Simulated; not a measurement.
A starting guess for Al:

```yaml
crystal:
  lattice:
    - [2.86378, 0.00000, 0.00000]
    - [-1.43189, 2.48011, 0.00000]
    - [0.00000, 0.00000, 25.72095]
  atoms:
    - { symbol: Al, position: [0.33333, 0.66667, 0.86364] }
    - { symbol: Al, position: [0.66667, 0.33333, 0.95454] }
    - { symbol: Al, position: [0.33333, 0.66667, 0.04546] }
    - { symbol: Al, position: [0.66667, 0.33333, 0.13636] }
    - { symbol: Al, position: [0.00000, 0.00000, 0.22727] }
    - { symbol: Al, position: [0.33333, 0.66667, 0.31818] }
    - { symbol: Al, position: [0.66667, 0.33333, 0.40909] }
    - { symbol: Al, position: [0.00000, 0.00000, 0.50000] }
    - { symbol: Al, position: [0.33333, 0.66667, 0.59091] }
    - { symbol: Al, position: [0.66667, 0.33333, 0.68182] }
    - { symbol: Al, position: [0.00000, 0.00000, 0.77273] }
```

What pressure and largest force component does plane-wave PAW r²SCAN find here?

-3.5 GPa and 0.06 eV/Å.

Cell and atoms are relaxed under the start's symmetry. What changes?

The volume shrinks by 4.0 % and the energy changes by -8 meV/atom; space group P-3m1. Structure at the end of this first relaxation, on a coarse k-mesh:
```yaml
crystal:
  lattice:
    - [2.82923, 0.00000, 0.00000]
    - [-1.41462, 2.45019, 0.00000]
    - [0.00000, 0.00000, 25.29287]
  atoms:
    - { symbol: Al, position: [0.33333, 0.66667, 0.86280] }
    - { symbol: Al, position: [0.66667, 0.33333, 0.95397] }
    - { symbol: Al, position: [0.33333, 0.66667, 0.04603] }
    - { symbol: Al, position: [0.66667, 0.33333, 0.13720] }
    - { symbol: Al, position: [0.00000, 0.00000, 0.22774] }
    - { symbol: Al, position: [0.33333, 0.66667, 0.31846] }
    - { symbol: Al, position: [0.66667, 0.33333, 0.40918] }
    - { symbol: Al, position: [0.00000, 0.00000, 0.50000] }
    - { symbol: Al, position: [0.33333, 0.66667, 0.59082] }
    - { symbol: Al, position: [0.66667, 0.33333, 0.68154] }
    - { symbol: Al, position: [0.00000, 0.00000, 0.77226] }
```

The start of the workflow was typed in or built on a structure type; neither database checked (COD, Materials Project) lists it. It is not the phase usual at ambient conditions (space group No. 225). Symmetry was held in the r²SCAN relaxation; its stability against distortions is not shown here.

Potentials: the earlier of the program's two PAW sets. The files were generated under PBE; for other functionals the program regenerates the frozen cores, and for LDA and PBEsol the local potential too.
